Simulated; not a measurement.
Lu₈Te

**What was measured.** A cell as deposited of hexagonal Lu8Te (space group P-62m), temperature not stated, from the Crystallography Open Database (2003), has a, c = 9.000, 3.687 Å and 28.74 Å³/atom.

Method: r²SCAN, scalar-relativistic; no spin polarisation; PAW, 500 eV, Γ-centred 4×4×8 mesh, 0.05 eV Gaussian smearing. The datasets are the program's generated set soft_2.

```cif
data_structure
_symmetry_space_group_name_H-M 'P-62m'
_symmetry_Int_Tables_number 189
_cell_length_a 8.9475
_cell_length_b 8.9475
_cell_length_c 3.6898
_cell_angle_alpha 90.000
_cell_angle_beta 90.000
_cell_angle_gamma 120.000
_cell_volume 255.83
loop_
_atom_site_label
_atom_site_type_symbol
_atom_site_symmetry_multiplicity
_atom_site_Wyckoff_symbol
_atom_site_fract_x
_atom_site_fract_y
_atom_site_fract_z
_atom_site_occupancy
Lu1 Lu 3 g 0.61131 0.00000 0.50000 1
Lu2 Lu 2 c 0.33333 0.66667 0.00000 1
Lu3 Lu 3 f 0.27684 0.00000 0.00000 1
Te1 Te 1 b 0.00000 0.00000 0.50000 1
```

The chain of runs began from a cell as deposited in COD, expanded in volume.

The cell above was scaled in volume, and shape and atoms were relaxed at each volume within its symmetry. Energies are counted from the cell above.

The cell is relaxed to zero pressure at this level.

```csv
V (Å³/atom),ΔE (meV/atom),P from the stress (GPa)
27.288,8.04,2.30
27.857,2.00,1.11
28.425,0.00,0.03
28.994,1.71,-0.97
29.562,6.81,-1.89
30.415,20.22,-3.12
```

Problem. Do the energies and the pressures agree? Compare −ΔE/ΔV between neighbouring points (1 meV/Å³ = 0.1602 GPa) with the mean of their pressures.

Solution. 
```
interval (Å³/atom)  −ΔE/ΔV (GPa)  mean P (GPa)
    27.29 to 27.86           1.7           1.7
    27.86 to 28.43           0.6           0.6
    28.43 to 28.99          -0.5          -0.5
    28.99 to 29.56          -1.4          -1.4
    29.56 to 30.41          -2.5          -2.5
```
They differ by 0.01 GPa at most.

Problem. What do the two routes give for V0, B0 and B0′?

Solution. A third-order Birch–Murnaghan fit of the energies: V0 = 28.44 Å³/atom, B0 = 52 GPa, B0′ = 3.4. A polynomial of P in ln V, with B = −dP/d ln V at P = 0: V0 = 28.44 Å³/atom, B0 = 52 GPa, B0′ = 3.3.

B0·V0 = 52.1 GPa × 28.44 Å³ = 9.25 eV/atom sets the scale: near the minimum ΔE ≈ ½ B0 V0 x², with x = V/V0 − 1, and a pressure of 0.5 GPa squeezes the volume by about 1 %. At the ends of the curve: x = −4.0 % predicts 7.6 meV/atom and the run gives 8.0; x = +6.9 % predicts 22.3 meV/atom and the run gives 20.2. The lopsidedness is anharmonic: atoms resist being pushed together more than being pulled apart.

**Against experiment.** r²SCAN gives 8.948, 3.690 Å and 28.43 Å³/atom, −1.1 % in volume (−0.4 % in length) from the database's cell. The static lattice lacks zero-point motion and thermal expansion, roughly 0.8 to 2.1 % in volume at 300 K (room temperature assumed) by Grüneisen's rule, γ·3k_BT/(B0·V0) with γ of 1 to 2.5; that covers some of the miss, perhaps all.

These numbers lack spin–orbit coupling. The run is a metal.

Wall-clock times with 9 atoms in the input, where recorded: r2SCAN fixed-volume relaxation (5 runs), 3 to 4 min each; r2SCAN single point, 7.6 min. They ran on 4 threads of Arm Neoverse V1. Launch command: `dft run input.yaml --threads 4 --pin off --max-ram 8192MiB --backend cpu --events-out ev --progress --plain --runs-dir out`. The times give a sense of scale, and aren't a controlled comparison. The hosts were shared, so the times are rough. The program was a development build.
